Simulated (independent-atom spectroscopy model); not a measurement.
**X-ray reflectivity of Co / GaN**

Simulated: specular X-ray reflectivity by Parratt recursion with Névot-Croce roughness and Henke factors; no beam divergence or background; θ is the grazing angle of incidence, not 2θ. Photon energy 8047.8 eV; layers from the top.

```
layer  density (g/cm³)  thickness (nm)  roughness of its top (nm)
   Co              7.8            2.65                       0.15
  GaN             6.15       substrate                       0.88
```

```
θ (°)  log₁₀ R
  0.1    -0.03
 0.15    -0.04
  0.2    -0.06
 0.25    -0.09
  0.3    -0.13
 0.35    -0.58
  0.4    -1.07
 0.45    -1.35
  0.5    -1.56
 0.55    -1.73
  0.6    -1.88
 0.65    -2.01
  0.7    -2.14
 0.75    -2.25
  0.8    -2.37
 0.85    -2.48
  0.9    -2.58
 0.95    -2.68
    1    -2.79
 1.05    -2.89
  1.1    -2.98
 1.15    -3.08
  1.2    -3.17
 1.25    -3.26
  1.3    -3.34
 1.35    -3.43
  1.4    -3.50
 1.45    -3.58
  1.5    -3.65
 1.55    -3.72
  1.6    -3.78
 1.65    -3.84
  1.7    -3.90
 1.75    -3.95
  1.8    -4.00
 1.85    -4.05
  1.9    -4.10
 1.95    -4.15
    2    -4.20
 2.05    -4.24
  2.1    -4.29
 2.15    -4.33
  2.2    -4.37
 2.25    -4.42
  2.3    -4.46
 2.35    -4.50
  2.4    -4.54
 2.45    -4.58
  2.5    -4.62
 2.55    -4.66
  2.6    -4.70
 2.65    -4.74
  2.7    -4.78
 2.75    -4.82
  2.8    -4.85
 2.85    -4.89
  2.9    -4.93
 2.95    -4.96
    3    -5.00
 3.05    -5.03
```

The reflectivity stays below one half from 0.35° on. Away from its ends the grid shows no minima deeper than 0.02 in log₁₀ R, and log₁₀ R is -5.0 at 3.05°.
